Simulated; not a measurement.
SiRu3: a bulk modulus from differences

It was reached by relaxing an invented guess, and it needn't be the stable form of this composition.

Method: DFT PBE, scalar-relativistic, plane waves, PAW. Plane waves to 420 eV, a 12×12×6 mesh through Γ for the 4-atom cell and 0.10 eV Gaussian smearing; no spin polarisation.

```xyz
4
Lattice="2.8253 0.0000 0.0000 0.0000 2.8253 0.0000 0.0000 0.0000 6.6491" Properties=species:S:1:pos:R:3 pbc="T T T"
Si    1.4126    1.4126    3.3246
Ru    0.0000    0.0000    1.8591
Ru    0.0000    0.0000    4.7901
Ru    1.4126    1.4126    0.0000
```

The cell was set to several volumes, with shape and atoms relaxed at each where symmetry leaves them free. Pressure is positive in compression, and energies count from the lowest row. No row has a gap on its mesh.

| row | V (Å³/atom) | P (GPa) | ΔE (meV/atom) |
| --- | --- | --- | --- |
| 1 | 11.677 | 47.95 | 210.5 |
| 2 | 12.075 | 32.69 | 110.9 |
| 3 | 12.473 | ? | ? |
| 4 | 12.871 | 9.05 | 10.8 |
| 5 | 13.269 | -0.03 | 0.0 |
| 6 | 13.667 | -7.66 | 9.9 |
| 7 | 14.065 | -14.05 | 37.2 |
| 8 | 14.596 | -20.96 | 95.8 |

Question: Find B = −V·ΔP/ΔV from rows 4 and 6 and from rows 1 and 2, and from the two its slope B′ and its value B0 at zero pressure.

Answer: Rows 4 and 6 give −(12.871 + 13.667)/2 × (-7.66 − (9.05))/(13.667 − 12.871) = 278.5 GPa at a mean pressure of 0.70 GPa. Rows 1 and 2 give −(11.677 + 12.075)/2 × (32.69 − (47.95))/(12.075 − 11.677) = 455.3 GPa at a mean pressure of 40.32 GPa. So B′ = (455.3 − 278.5)/(40.32 − (0.70)) = 4.46 and B0 = 278.5 − 4.46 × (0.70) = 275.4 GPa. A third-order Birch–Murnaghan fit to all the energies gives B0 = 276.9 GPa and B′ = 4.8.

Question: Estimate the pressure and energy of row 3.

Answer: From row 5, V0 = 13.269 × (1 + (-0.03)/275.4) = 13.268 Å³/atom. Murnaghan's form P = (B0/B′)·[(V0/V)^B′ − 1] gives (275.4/4.46) × [(13.268/12.473)^4.46 − 1] = 19.59 GPa; the computed pressure is 19.85 GPa, so the estimate is off by -0.26 GPa. The work of compression from row 4, with the mean of the two pressures, gives ΔE = 10.8 + (19.59 + 9.05)/2 × (12.871 − 12.473)/160.2 × 1000 = 46.4 meV/atom (1 eV/Å³ = 160.2 GPa); the computed value is 46.2 meV/atom.

All volumes keep the k mesh of the relaxed cell. A later test with randomly moved atoms came back to the same energy, though modes that don't fit the test's cell weren't probed.

Wall times with 4 atoms in the input, where recorded: PBE fixed-volume relaxation (7 runs), 12 to 14 s each; PBE cell relaxation (2 runs), 15 to 17 s each. They ran on one thread of AMD EPYC 9R45 (Zen 5). Launch command: `dft run input.yaml --threads 1 --pin off --max-ram 2560MiB --backend cpu --events-out ev --progress --plain --runs-dir out`. This isn't a like-for-like benchmark. The hosts were shared, and the program was a development build.
